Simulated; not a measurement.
Yb:
```yaml
crystal:
  lattice:
    - [0.00000, 2.58696, 2.58696]
    - [2.58696, 0.00000, 2.58696]
    - [2.58696, 2.58696, 0.00000]
  atoms:
    - { symbol: Yb, position: [0.00000, 0.00000, 0.00000] }
```

Relaxed with r²SCAN+D4. Special points in fractions of this cell's reciprocal vectors: Γ (0.000, 0.000, 0.000); X (0.500, 0.000, 0.500); U (0.625, 0.250, 0.625); K (0.375, 0.375, 0.750); L (0.500, 0.500, 0.500); W (0.500, 0.250, 0.750).

Q: List the band energies nearest the Fermi level at these points for plane-wave PAW r²SCAN+D4.

A: In eV from the Fermi level; about four levels below and three above (degenerate sets whole), none deeper than 8.9 eV; points with the same levels are listed once.

```csv
k,below,above
Γ,-0.39 -0.39 -0.39 -0.33 -0.33 -0.33,3.22 3.22 3.22
X,-0.39 -0.32 -0.32 -0.30,0.12 1.84 7.16
U,-0.39 -0.31 -0.30 -0.18,0.17 1.33 4.95
L,-0.41 -0.33 -0.30 -0.30,0.33 2.94 2.94
W,-0.37 -0.37 -0.30 -0.03,0.86 0.86 3.33
```

Space group Fm-3m (fcc (Cu type)). The r²SCAN+D4 relaxation kept the symmetry of its start. The workflow began spin-polarised and lost its moments. The volume lies over 15 % below that of the usual cell of this phase: another minimum, or an error of the functional. The 4f shell is in the valence. No Hubbard U is applied. The pairwise dispersion correction was not fitted to metals. Scalar-relativistic: spin–orbit coupling is off unless named, which matters more the heavier the elements.

Potentials: the earlier of the program's two PAW sets. The files were generated under PBE; for other functionals the program regenerates the frozen cores, and for LDA and PBEsol the local potential too.
